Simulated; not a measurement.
In DFT-PBEsol with PAW potentials, GaIr$_{3}$N in the anti-perovskite structure (Pm-3m) relaxes to a = 4.046 Å. Ga has 12 nearest neighbours from 2.86 Å (cuboctahedral); N has 6 nearest neighbours from 2.02 Å (octahedral). Against the elements it lies at 540 meV/atom, with no fitted shifts.

Electronic character: metallic (no gap). Gap from PBEsol with spin–orbit coupling: none (metallic). The magnetic state found is non-magnetic (starting moments vanished).

An equation-of-state fit gives a bulk modulus of 272 GPa. The relaxed-ion elastic constants in GPa are C11 = 375, C12 = 221, C44 = 22.0. The elastic constants imply a Debye temperature near 215 K. The highest mode at Γ lies at 8.90 THz.

The start of the workflow was typed in or built on a structure type; neither database checked (COD, Materials Project) lists it. Whether it is the stable phase at ambient conditions was not checked. The cell was relaxed with PBEsol under the symmetry of its start. At this level the phase is dynamically unstable (imaginary phonons). The workflow began spin-polarised and lost its moments. The volume moved by 17 % from the start of the relaxation. Its formation energy is positive at this level, so the cell may be metastable or incomplete. As this level gives no gap, shear constants depend on the k-mesh and smearing (Fermi–Dirac, 0.1 eV here). As this level gives no gap, phonon frequencies hold no LO–TO term and depend on the k-mesh and smearing (Fermi–Dirac, 0.1 eV here). The references are the lowest solids computed at this level, not always the standard phases (solids in place of the gases). Scalar-relativistic: spin–orbit coupling is off unless named, which matters more the heavier the elements.

Potentials: the earlier of the program's two PAW sets. The files were generated under PBE; for other functionals the program regenerates the frozen cores, and for LDA and PBEsol the local potential too.
